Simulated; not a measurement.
Input file for the program:

Input:
```yaml
crystal:
  lattice:
    - [4.2007896391, 0.0, 0.0]
    - [-2.1003948196, 3.6379905434, 0.0]
    - [0.0, 0.0, 9.5735635277]
  atoms:
    - { symbol: Hg, position: [0.7328053785, 0.0, 0.6666666667] }
    - { symbol: Hg, position: [0.0, 0.7328053785, 0.3333333333] }
    - { symbol: Hg, position: [0.2671946215, 0.2671946215, 0.0] }
    - { symbol: S, position: [0.4836570329, 0.0, 0.1666666667] }
    - { symbol: S, position: [0.0, 0.4836570329, 0.8333333333] }
    - { symbol: S, position: [0.5163429671, 0.5163429671, 0.5] }
kpoints:
  mp_grid: { grid: [5, 5, 2] }
hamiltonian:
  xc: hse06
  pseudopotentials: { kind: paw }
scf:
  n_extra_bands: 6
  occupations: { method: fixed }
output:
  eigenvalues: true
  eigenstates:
    e_range: [-9.0, 10.7]
    kpoints:
      - [-0.083333, 0.0, 0.369792]  # VBM
      - [0.0, 0.0, 0.0]  # CBM
      - [0.0, 0.0, 0.0]  # GAMMA
      - [0.0, 0.0, 0.5]  # A
      - [0.3333333333, 0.3333333333, 0.0]  # K
      - [0.3333333333, 0.3333333333, 0.5]  # H
      - [0.5, 0.0, 0.0]  # M
      - [0.5, 0.0, 0.5]  # L
```

Output (shortened):

```
Pseudopotential: Hg, paw, valence charge 20
Pseudopotential: S, paw, valence charge 6
Functional definition: HSE06
davidson cushion auto → on  (no smearing: the cushion is to keep the highest requested band from converging to the state above it …
Crystal: 6 atoms, lattice volume = 146.307 Å³
Basis set: ecut = 420 eV, 2821 PW (Γ)
Bands: 45, of which v1, the nominal top of the filled ones, is band 39 counted from 1 (38 counted from 0)
Symmetry: 6 space group operations
Space group: P3221 (ITA 154), of the structure as read, at distance tolerance 5.3e-5 Å
k-points: 10 of 50 (time reversal used)
SCF iter   1: F=—  HF=-44147.355433 eV  |F-HF|=—  |Δ(HF+E_count)|=         —  Δρ=2.39e-3  dr2=5.83e-3  ethr=1.77e-3  ⟨swp⟩=8.5  Hψ=1978  notcnv=0
preconditioner: auto → none
SCF iter   2: F=—  HF=-44147.355327 eV  |F-HF|=—  |Δ(HF+E_count)|=   1.06e-4  Δρ=8.42e-4  dr2=9.72e-4  ethr=7.47e-6  ⟨swp⟩=4.4  Hψ=1453  notcnv=0
iter 3 solved again at ethr=1.23e-7 eV; its pass at ethr=1.25e-6 eV (dr2=9.56e-5 eV) is discarded
SCF iter   3: F=-44147.355387 eV  HF=-44147.355254 eV  |F-HF|=1.33e-4  |Δ(HF+E_count)|=   7.31e-5  Δρ=4.38e-4  dr2=9.58e-5  ethr=1.23e-7  ⟨swp⟩=2.0  Hψ=2257  notcnv=0
SCF 1 stopped early in 3 iterations: F = -44147.355387 eV  dr2 = 9.58e-5
Crystal: 6 atoms, lattice volume = 146.307 Å³
Exchange kernel: α = 0.2500, screened, ω = 0.2079 Å⁻¹, Wigner–Seitz truncation, v(0) = 1045.2129 eV·Å³, q-mesh 5×5×2, nearest image of the exchange supercell L …
Frozen-core exchange: fock
SCF iter   1: F=—  HF=-44158.989737 eV  |F-HF|=—  |Δ(HF+E_count)|=         —  Δρ=8.14e-3  dr2=7.04e-2  ethr=1.23e-6  ⟨swp⟩=6.5  Hψ=2224  notcnv=0
preconditioner: auto → none
SCF iter   2: F=—  HF=-44158.967656 eV  |F-HF|=—  |Δ(HF+E_count)|=   2.21e-2  Δρ=3.37e-3  dr2=1.03e-2  ethr=1.23e-6  ⟨swp⟩=4.0  Hψ=1740  notcnv=0
SCF iter   3: F=—  HF=-44158.994978 eV  |F-HF|=—  |Δ(HF+E_count)|=   2.73e-2  Δρ=2.23e-3  dr2=3.73e-3  ethr=1.23e-6  ⟨swp⟩=4.0  Hψ=1658  notcnv=0
SCF iter   4: F=—  HF=-44158.993951 eV  |F-HF|=—  |Δ(HF+E_count)|=   1.03e-3  Δρ=6.64e-4  dr2=3.30e-4  ethr=1.23e-6  ⟨swp⟩=3.0  Hψ=1290  notcnv=0
SCF iter   5: F=—  HF=-44158.994488 eV  |F-HF|=—  |Δ(HF+E_count)|=   5.37e-4  Δρ=2.48e-4  dr2=6.44e-5  ethr=3.49e-7  ⟨swp⟩=3.6  Hψ=1155  notcnv=0
SCF iter   6: F=-44158.994471 eV  HF=-44158.994471 eV  |F-HF|=6.78e-8  |Δ(HF+E_count)|=   1.75e-5  Δρ=2.95e-5  dr2=4.66e-6  ethr=7.74e-8  ⟨swp⟩=3.0  Hψ=1147  notcnv=0
SCF 2 stopped early in 6 iterations: F = -44158.994471 eV  dr2 = 4.66e-6
hybrid outer 1: dexx = +3.325e-2 eV, tail = 8.86e-5 eV
Crystal: 6 atoms, lattice volume = 146.307 Å³
Exchange kernel: α = 0.2500, screened, ω = 0.2079 Å⁻¹, Wigner–Seitz truncation, v(0) = 1045.2129 eV·Å³, q-mesh 5×5×2, nearest image of the exchange supercell L …
Frozen-core exchange: fock
SCF iter   1: F=—  HF=-44158.994493 eV  |F-HF|=—  |Δ(HF+E_count)|=         —  Δρ=6.14e-5  dr2=2.20e-6  ethr=5.68e-7  ⟨swp⟩=3.0  Hψ=1135  notcnv=0
preconditioner: auto → none
iter 2 solved again at ethr=1.88e-10 eV; its pass at ethr=2.70e-9 eV (dr2=1.47e-7 eV) is discarded
SCF iter   2: F=—  HF=-44158.994492 eV  |F-HF|=—  |Δ(HF+E_count)|=   6.63e-7  Δρ=1.88e-5  dr2=2.26e-7  ethr=1.88e-10  ⟨swp⟩=2.1  Hψ=2239  notcnv=0
SCF iter   3: F=-44158.994493 eV  HF=-44158.994493 eV  |F-HF|=1.40e-8  |Δ(HF+E_count)|=   4.46e-7  Δρ=3.47e-6  dr2=1.99e-8  ethr=1.88e-10  ⟨swp⟩=4.6  Hψ=1354  notcnv=0  defer=4
SCF 3 converged in 3 iterations: F = -44158.994493 eV  dr2 = 1.99e-8
hybrid outer 2: dexx = +1.023e-6 eV, tail = 9.48e-8 eV, Δε = 1.75e-3 eV (about 5.89e-5 eV left of the loop's levels)
NSCF: frozen V_eff on 8 k-points
hybrid SCF converged: 2 outer / 9 inner (+3 warm-up), last move |dexx| = 1.02e-6 eV, tail = 9.48e-8 eV
Stability not checked (fock_operator)
Free energy (F): -44158.994493 eV
Frozen-core exchange: fock
Harris-Foulkes:  -44158.994493 eV  (|F-HF|=1.40e-8)
Internal energy: -44158.994493 eV  (E = F + TS)
E sigma→0 (E₀):  -44158.994493 eV
Fermi energy:    7.662256 eV
--- Per-component energies (eV) ---
  E_band       = -1632.811209
  E_kinetic    = 2127.757658
  E_local      = -9960.462879  (includes V_loc(G=0)·N_el)
  E_nonlocal   = 310.734934
  E_hartree    = 4230.232043
  E_xc         = -759.483239
  E_vxc        = -831.195456  (∫ρ·V_xc dr)
  E_exx        = -266.738442  (= α·E_x^exact, valence–valence)
  E_paw        = -31569.651989  (= ΣΔE_a)
  E_vpaw       = -1206.635229  (= ΣTr[D̂ρ^β])
  E_aug_tail   = 0.002794  (compensation charges beyond the density's cutoff)
  E_ewald      = -8265.609048
  E_core_change = -5.776325  (= ΣΔE_core)
  E_smearing   =  0.000000  (= −TS)
  E_closure    =  0.000000  (closes the sum)
  Σ components = -44158.994493   (vs F -44158.994493, Δ=-7.28e-12)
  [band-id]    e_kinetic+e_local+e_nonlocal+2·e_hartree+e_vxc+2·e_exx+e_vpaw+e_augmentation_tail = -1632.810978   (vs E_band -1632.811209, Δ=2.31e-4)
--- Band table (eV; the first three rows and the last of 10) ---
  k-point 0: bands = ["-111.0059", "-111.0059", "-111.0059", "-58.3049", "-58.3049", "-58.3037", "-58.1516", "-58.1514", "-58.1514", "-58.1330", "-58.1330", "-58.1328", "-6.6409", "-5.6266", "-5.6266", "-0.2373", "-0.2373", "0.1423", "0.1729", "0.1729", …
  k-point 1: bands = ["-111.0059", "-111.0059", "-111.0059", "-58.3054", "-58.3041", "-58.3041", "-58.1515", "-58.1515", "-58.1514", "-58.1330", "-58.1328", "-58.1328", "-6.3496", "-6.3496", "-5.1364", "-0.7749", "0.0213", "0.0213", "0.3327", "0.4541", …
  k-point 2: bands = ["-111.0059", "-111.0059", "-111.0059", "-58.3049", "-58.3049", "-58.3036", "-58.1516", "-58.1515", "-58.1514", "-58.1330", "-58.1329", "-58.1328", "-6.4631", "-5.6120", "-5.5560", "-0.2869", "-0.2499", "0.1641", "0.2523", "0.3631", …
  k-point 9: bands = ["-111.0059", "-111.0059", "-111.0059", "-58.3053", "-58.3040", "-58.3039", "-58.1516", "-58.1516", "-58.1515", "-58.1330", "-58.1329", "-58.1329", "-5.9111", "-5.8289", "-5.2866", "-0.6270", "0.1775", "0.1975", "0.3973", "0.5149", …
```

Cost: about 4 core-minutes (a rough figure) on shared cores.

The points marked VBM and CBM come from a semilocal run.

Space group P3_221. The r²SCAN+D4 relaxation kept the symmetry of its start; of distortions, only those at the zone centre were tested. Spin–orbit coupling is left out wherever it is not named.

Potentials: the later of the program's two PAW sets.

The program is a plane-wave DFT code.
